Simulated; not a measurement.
The relaxed structure here is a generated cell of Mo: the first start was made by placing the elements on the sites of a structure type, and the end was not matched to a known phase here, so it may be hypothetical. Known forms of Mo include space group No. 229.

The end point of a relaxation of Mo. Space group P4₁2₁2 (No. 92). Method: r2SCAN (plane waves to 500 eV, PAW, scalar-relativistic).

```cif
data_Mo4
_chemical_formula_sum 'Mo4'
_space_group_name_H-M_alt 'P41212'
_space_group_IT_number 92
_space_group_name_Hall 'P 4abw 2nw'
_cell_length_a 4.95234
_cell_length_b 4.95234
_cell_length_c 2.67369
_cell_angle_alpha 90.000
_cell_angle_beta 90.000
_cell_angle_gamma 90.000
loop_
_atom_site_label
_atom_site_type_symbol
_atom_site_symmetry_multiplicity
_atom_site_Wyckoff_symbol
_atom_site_fract_x
_atom_site_fract_y
_atom_site_fract_z
_atom_site_occupancy
Mo1 Mo 4 a 0.19026 0.19026 0.50000 1
```

Volume per atom: 16.39 Å³
Band gap: zero (metallic)
Density of states at the Fermi level: about 0.88 states/eV/atom (0.05 eV Fermi–Dirac broadening, 8×8×14 k-mesh)
Shortest distances: Mo–Mo 2.63 Å
k-mesh: 8×8×14

Band energies at high-symmetry points (eV from the Fermi level; labels of this space group; no spin-orbit coupling), from −5 eV up to 1.3 eV:

```
point                                                                           energies
-----  ---------------------------------------------------------------------------------
Γ              -4.30 -4.27 -4.27 -3.16 -2.87 -2.87 -2.38 -2.09 -0.89 0.09 0.09 0.63 0.96
X                    -4.34 -4.34 -3.40 -3.40 -2.61 -2.61 -2.06 -2.06 0.30 0.30 1.04 1.04
M      -4.67 -4.67 -4.60 -4.60 -3.66 -3.66 -2.55 -2.55 -1.98 -1.98 -0.34 -0.34 1.12 1.12
Z      -4.74 -4.74 -4.38 -4.38 -2.53 -2.53 -2.17 -2.17 -1.58 -1.58 -0.73 -0.73 0.55 0.55
R        -4.95 -4.95 -4.22 -4.22 -3.40 -3.40 -1.78 -1.78 -1.49 -1.49 0.09 0.09 0.58 0.58
A                -4.52 -4.52 -4.52 -4.52 -3.14 -3.14 -3.14 -3.14 -0.99 -0.99 -0.99 -0.99
```

No spin polarisation in the result.

The run could not lose the symmetry of its start, so the end can be a saddle point.
